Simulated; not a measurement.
# RbAcSe2 (NaFeO2-type structure)

Computed with an electronic-structure code (plane waves, PAW, 600 eV cutoff): PBE, scalar-relativistic, no spin polarisation, Γ-centred 6×6×6 mesh, 0.05 eV Gaussian smearing. The datasets are the program's generated set soft_2.

```cif
data_structure
_symmetry_space_group_name_H-M 'P 1'
_symmetry_Int_Tables_number 1
_cell_length_a 8.4679
_cell_length_b 8.4679
_cell_length_c 8.4679
_cell_angle_alpha 31.627
_cell_angle_beta 31.627
_cell_angle_gamma 31.627
_cell_volume 148.26
loop_
_atom_site_label
_atom_site_type_symbol
_atom_site_fract_x
_atom_site_fract_y
_atom_site_fract_z
_atom_site_occupancy
Rb1 Rb 0.50000 0.50000 0.50000 1
Ac1 Ac 0.00000 0.00000 0.00000 1
Se1 Se 0.26421 0.26421 0.26421 1
Se2 Se 0.73579 0.73579 0.73579 1
```

This is a trial structure made by placing the elements on a prototype's sites, so it needn't be the stable form.

The cell above was scaled in volume, and shape and atoms were relaxed at each volume within its symmetry. Energies are counted from the cell above.

```csv
V (Å³/atom),ΔE (meV/atom),P from the stress (GPa)
35.027,11.32,1.86
35.583,5.85,1.30
36.324,1.44,0.62
37.066,0.00,0.01
37.807,1.20,-0.53
38.548,4.74,-1.00
39.660,13.92,-1.63
40.772,27.07,-2.15
```

Task: Do the energies and the pressures agree? Compare −ΔE/ΔV between neighbouring points (1 meV/Å³ = 0.1602 GPa) with the mean of their pressures.

Result: 
```csv
interval (Å³/atom),−ΔE/ΔV (GPa),mean P (GPa)
35.03 to 35.58,1.6,1.6
35.58 to 36.32,1.0,1.0
36.32 to 37.07,0.3,0.3
37.07 to 37.81,-0.3,-0.3
37.81 to 38.55,-0.8,-0.8
38.55 to 39.66,-1.3,-1.3
39.66 to 40.77,-1.9,-1.9
```
They differ by 0.01 GPa at most.

Task: What do the two routes give for V0, B0 and B0′?

Result: A third-order Birch–Murnaghan fit of the energies: V0 = 37.09 Å³/atom, B0 = 28 GPa, B0′ = 4.8. A polynomial of P in ln V, with B = −dP/d ln V at P = 0: V0 = 37.08 Å³/atom, B0 = 29 GPa, B0′ = 4.8.

B0·V0 = 28.4 GPa × 37.09 Å³ = 6.58 eV/atom sets the scale: near the minimum ΔE ≈ ½ B0 V0 x², with x = V/V0 − 1, and a pressure of 0.28 GPa squeezes the volume by about 1 %. At the ends of the curve: x = −5.6 % predicts 10.1 meV/atom and the run gives 11.3; x = +9.9 % predicts 32.5 meV/atom and the run gives 27.1. Compression costs more and expansion less than the parabola says, since the crystal stiffens as it shrinks; B0′ measures that.

These numbers lack spin–orbit coupling.

Wall times with 4 atoms in the input, where recorded: PBE fixed-volume relaxation (7 runs), 41 to 53 s each; PBE single point, 64 s. They ran on 2 threads of Arm Neoverse V1. Launch command: `dft run input.yaml --threads 2 --pin off --max-ram 3072MiB --backend cpu --events-out ev --progress --plain --runs-dir out`. This isn't a like-for-like benchmark. The hosts were shared, so the times are rough. The program was a development build.
